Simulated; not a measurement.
Cr$_{2}$F$_{2}$N:
```
CELL_PARAMETERS angstrom
      3.01994     0.00000     0.00000
      0.00000     5.30634     0.00000
      0.00000     0.00000    35.00000
ATOMIC_POSITIONS crystal
  F  0.50000 0.83897 0.43562
  Cr 0.50000 0.17381 0.46887
  N  0.00000 0.00000 0.50000
  Cr 0.50000 0.82619 0.53113
  F  0.50000 0.16103 0.56438
  F  0.00000 0.33897 0.43562
  Cr 0.00000 0.67381 0.46887
  N  0.50000 0.50000 0.50000
  Cr 0.00000 0.32619 0.53113
  F  0.00000 0.66103 0.56438
```
The run is spin-polarised; directions of the spins, atom by atom: 0 ↑ 0 ↑ 0 0 ↓ 0 ↓ 0.
Free-standing layer in the xy plane with vacuum along z and no interaction between images.

Relaxed with PBE.

Problem. All from PBE in a plane-wave PAW code, unless another level is named. Give the electronic character.

Solution. metallic.

Problem. Predict the work function.

Solution. 5.02 eV.

Space group C2/m (M2XT2 MXene (fcc sites)-type). The layer was typed in or built on a layer type; whether it exists free-standing was not checked. The cell was relaxed with PBE under the symmetry of its start, as lowered by the spin order; whether a distortion lowers the energy is not shown. The final state is antiferromagnetic, chosen from 4 collinear starts compared on coarse meshes (ties went to the first, and starts can fall back to one state), not a proven ground state. The program gave a warning on the electronic state, which may not be the lowest. No Hubbard U is applied. The compound may be a true metal, but semilocal functionals without U, or a wrong spin order, can also close a gap.

Potentials: the later of the program's two PAW sets.
